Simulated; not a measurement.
**Capacitor dielectrics for dense memory**

A storage capacitor needs a fixed capacitance, and at a given film thickness the permittivity sets the area; how thin a film may be depends on its barriers, which grow with the gap.

sapphire serves as the reference. Film 6 nm, capacitance 5 fF, 0.5 V across it, a pillar 20 nm in diameter (0.0628 μm around).

Where the numbers come from: ε₀: LDA, linear response, mean over directions (which differ by under 30 %); gap: HSE06, on its own or a semilocal cell; the largest Born charge: LDA, a third of the trace, mean by element. Cells of the HSE06 gaps: its own cell for 4H-GaN, sapphire; the r²SCAN cell for β-Ga2O3, SnO2.

The figures follow from the printed values by these rules: C/A = 8.854 ε₀/t; height = C/(C/A)/perimeter; equivalent oxide thickness = 3.9 t/ε₀; charge = (C/A) × V, with 1 fF·V/μm² = 0.1 μC/cm².

| crystal | ε₀ (static) | E_g (eV) | largest Born charge (e) | capacitance (fF/μm²) | pillar height (μm) | EOT (nm) | charge (μC/cm²) |
|---|---|---|---|---|---|---|---|
| 4H-GaN | 10.1 | 3.10 | 2.6 | 14.90 | 5.3 | 2.32 | 0.75 |
| β-Ga2O3 | 11.4 | 4.18 | 3.1 | 16.82 | 4.7 | 2.05 | 0.84 |
| SnO2 (rutile) | 12.0 | 2.84 | 4.3 | 17.71 | 4.5 | 1.95 | 0.89 |
| sapphire (α-Al2O3), reference | 10.0 | 8.16 | 3.0 | 14.76 | 5.4 | 2.34 | 0.74 |

Model phases, started by placing the elements on a structure type or from a typed cell, with no claim that they are known: 4H-GaN. Runs started from generated or typed cells of the structure named: β-Ga2O3 (for some of its values); SnO2; sapphire (for some of its values). Spin–orbit coupling is left out unless named; it moves the gap of 4H-GaN, β-Ga2O3, SnO2 by under 0.05 eV.

Arithmetic for β-Ga2O3:

C/A = 8.854 × 11.4/6 = 16.82 fF/μm²; pillar height: 5/16.82/0.0628 = 4.7 μm; EOT: 3.9 × 6/11.4 = 2.05 nm; charge: 0.1 × 16.82 × 0.5 = 0.84 μC/cm².

In order of pillar height, lowest first: SnO2 (4.5 ± 0.60) ≈ β-Ga2O3 (4.7 ± 0.63) ≈ 4H-GaN (5.3 ± 0.72) ≈ sapphire (5.4 ± 0.72). The ± follows from allowances picked for this note (ε₀ 12 %, 6 % for the model), carried to first order and added in quadrature; ≈ joins neighbours closer than their two ± added in quadrature. At the edge of that rule, so that a last digit could turn the call: sapphire and SnO2. On this figure 0 of 3 candidates do clearly better than the reference.

ε₀ near a polar instability depends steeply on volume, functional and temperature; interfacial dead layers lower it in films, and curvature is ignored. HSE06 gaps come from coarse meshes and special points. Where several phases of a formula are at hand, those over 0.1 eV/atom above the lowest were not drawn (by r²SCAN where it compared them, else by the largest value; a layered or molecular lowest phase counts only with a dispersion term); other phases could lie lower still. Crystals of Pb, Bi, Tl or Hg, those whose gap spin–orbit coupling moves by over 0.3 eV, and those of Te, I or Sb with no such test at hand were not drawn. Rows were sampled with a lean to familiar crystals, related or not, whatever their agreement with measurement; tables with many equal figures were not kept. Limits of the draw: gap over 2.8 eV, ε₀ of 8 to 250, no mode under 5 cm⁻¹; for ε, a gap over 0.5 eV at its level, values under 300, no layered crystals; no unfamiliar magnets, and cubic perovskites only if shown or known to be stable. As a rule kept out of such tables: 4f compounds, open-shell compounds run without a Hubbard term, cells found unstable in the tests at hand, cells close to a higher symmetry, and runs set to a pressure or over 12 % in volume from the crystal's fullest run.
